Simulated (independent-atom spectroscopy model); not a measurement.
**Ion backscattering of Pr₂Ni₁₂As₇**

Material: Pr₂Ni₁₂As₇, density 8.534 g/cm³ (from a DFT-relaxed cell). Simulated ion backscattering from a thin film (Rutherford cross sections with L'Ecuyer screening, mean atomic weights, no energy loss or resonances); ideal resolution, and atoms about as light as the ion give no peak.

Input settings:

```yaml
task: "rbs"
elements: ["Pr", "Ni", "As"]
counts: [2, 12, 7]
density: 8.534   # g/cm^3
ion: "He"
ion_energy: 1.0   # MeV
scattering_angle: 150   # deg
```

Conditions: 1 MeV ⁴He ions, scattering angle 150°.

```
energy (keV)  assignment  relative intensity  kinematic factor  cross section (b/sr)
         775          Ni               100.0            0.7750                  4.59
         819          As                81.1            0.8191                  6.38
         899          Pr                73.4            0.8994                  20.2
```
